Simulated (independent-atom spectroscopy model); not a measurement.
# X-ray reflectivity of ZnSe / GaN

Simulated: specular X-ray reflectivity by Parratt recursion with Névot-Croce roughness and Henke factors; no beam divergence or background; θ is the grazing angle of incidence, not 2θ. Photon energy 6930.3 eV; layers from the top.

| layer | density (g/cm³) | thickness (nm) | roughness of its top (nm) |
| --- | --- | --- | --- |
| ZnSe | 4.72 | 4.78 | 0.25 |
| GaN | 6.15 | substrate | 0.77 |

(θ (°), log₁₀ R): (0.100, -0.01), (0.150, -0.01), (0.200, -0.02), (0.250, -0.03), (0.300, -0.04), (0.350, -0.07), (0.400, -0.46), (0.450, -1.27), (0.500, -1.79), (0.550, -2.19), (0.600, -2.46), (0.650, -2.60), (0.700, -2.66), (0.750, -2.68), (0.800, -2.71), (0.850, -2.74), (0.900, -2.78), (0.950, -2.84), (1.000, -2.90), (1.050, -2.98), (1.100, -3.06), (1.150, -3.16), (1.200, -3.26), (1.250, -3.37), (1.300, -3.49), (1.350, -3.60), (1.400, -3.72), (1.450, -3.83), (1.500, -3.93), (1.550, -4.02), (1.600, -4.09), (1.650, -4.15), (1.700, -4.19), (1.750, -4.23), (1.800, -4.26), (1.850, -4.29), (1.900, -4.32), (1.950, -4.35), (2.000, -4.39), (2.050, -4.43), (2.100, -4.48), (2.150, -4.53), (2.200, -4.59), (2.250, -4.64), (2.300, -4.70), (2.350, -4.76), (2.400, -4.81), (2.450, -4.87), (2.500, -4.92), (2.550, -4.97), (2.600, -5.02), (2.650, -5.06), (2.700, -5.11), (2.750, -5.15), (2.800, -5.19), (2.850, -5.22), (2.900, -5.26), (2.950, -5.30), (3.000, -5.34), (3.050, -5.38)

The reflectivity stays below one half from 0.4° on. Away from its ends the grid shows no minima deeper than 0.02 in log₁₀ R, and log₁₀ R is -5.4 at 3.05°.
